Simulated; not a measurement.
HfC (rock salt), relaxed with r²SCAN (plane waves, PAW): a = b = c = 4.641 Å, α = β = γ = 90.00°.

| Item | Result |
|---|---|
| ΔH_f (eV/atom) | -1.08 |
| B₀ by P(V) fit (GPa) | 244 |

The same phase is relaxed and computed with PBE in the same code. What are the cell and these values now?

a = 4.651 Å, b = 4.651 Å, c = 4.651 Å, α = 90.00°, β = 90.00°, γ = 90.00°.

* **ΔH_f (eV/atom)**: -0.92
* **B₀ by P(V) fit (GPa)**: 233

All cells were relaxed under the symmetry of their starts (and spin orders); stability against distortions was not tested throughout. Named crystals with no word on spin ran without spin polarisation. Scalar-relativistic: spin–orbit coupling is off unless named, which matters more the heavier the elements.

Potentials: the earlier of the program's two PAW sets. The files were generated under PBE; for other functionals the program regenerates the frozen cores, and for LDA and PBEsol the local potential too.

The program is a plane-wave DFT code.

Formation energies count from the lowest solids of the elements computed at the same level, not from gases.
